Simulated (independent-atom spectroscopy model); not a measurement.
# Ion backscattering of Ba₃Bi₂F₁₂

Material: Ba₃Bi₂F₁₂, density 5.786 g/cm³ (from a DFT-relaxed cell). Simulated ion backscattering from a thin film (Rutherford cross sections with L'Ecuyer screening, mean atomic weights, no energy loss or resonances); ideal resolution, and atoms about as light as the ion give no peak.

Conditions: 1.5 MeV ⁴He ions, scattering angle 170°.

| energy (keV) | assignment | relative intensity | kinematic factor | cross section (b/sr) |
| --- | --- | --- | --- | --- |
| 642 | F | 6.6 | 0.4278 | 0.173 |
| 1336 | Ba | 68.9 | 0.8907 | 7.22 |
| 1390 | Bi | 100.0 | 0.9268 | 15.7 |
